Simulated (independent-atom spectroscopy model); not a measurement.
## Angle-resolved photoemission from 2.2 nm MoSe₂ on InP

Model calculation of the angle-resolved photoelectron peak ratio of a uniform film on a substrate, with effective attenuation lengths from TPP-2M inelastic mean free paths (nominal band gaps) corrected for elastic scattering by the single-scattering albedo, Dirac-Hartree-Slater cross sections, magic-angle geometry in the dipole approximation. Angles are from the surface normal. Film MoSe₂ (6.64 g/cm³) on InP (4.81 g/cm³), photon energy 1486.7 eV, peaks Mo 3p3/2 (film) and In 3d5/2 (substrate).

Attenuation lengths: 1.67 nm for the film peak in the film, 1.60 nm for the substrate peak in the film and 1.98 nm in the substrate.

The ratio is R = R∞·[1 − exp(−d/(L_f cos θ))]/exp(−d/(L_s cos θ)), with L_f and L_s the first two lengths and R∞ = 0.3055 the ratio of the bulk signals, which holds the third.

```tsv
emission angle (°)	film/substrate ratio
0	0.886
10	0.911
20	0.996
30	1.17
40	1.51
45	1.81
50	2.26
55	3.02
```
